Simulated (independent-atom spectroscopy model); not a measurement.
# X-ray reflectivity of InP / CeO₂ / Co / SiC

Simulated: specular X-ray reflectivity by Parratt recursion with Névot-Croce roughness and Henke factors; no beam divergence or background; θ is the grazing angle of incidence, not 2θ. Photon energy 6930.3 eV; layers from the top.

| layer | density (g/cm³) | thickness (nm) | roughness of its top (nm) |
| --- | --- | --- | --- |
| InP | 4.31 | 5.77 | 0.91 |
| CeO₂ | 6.83 | 1.75 | 0.58 |
| Co | 8.17 | 4.38 | 0.22 |
| SiC | 3.21 | substrate | 0.28 |

(θ (°), log₁₀ R): (0.100, -0.03), (0.150, -0.04), (0.200, -0.06), (0.250, -0.09), (0.300, -0.14), (0.350, -0.28), (0.400, -0.51), (0.450, -0.88), (0.500, -1.44), (0.550, -1.98), (0.600, -1.89), (0.650, -1.76), (0.700, -1.77), (0.750, -1.90), (0.800, -2.15), (0.850, -2.54), (0.900, -3.17), (0.950, -4.04), (1.000, -3.46), (1.050, -3.13), (1.100, -3.03), (1.150, -3.09), (1.200, -3.26), (1.250, -3.55), (1.300, -3.98), (1.350, -4.42), (1.400, -4.37), (1.450, -4.15), (1.500, -4.06), (1.550, -4.10), (1.600, -4.22), (1.650, -4.35), (1.700, -4.39), (1.750, -4.29), (1.800, -4.16), (1.850, -4.07), (1.900, -4.03), (1.950, -4.04), (2.000, -4.10), (2.050, -4.19)

The reflectivity stays below one half from 0.4° on. Away from its ends the grid shows 4 minima deeper than 0.02 in log₁₀ R, and log₁₀ R is -4.2 at 2.05°.
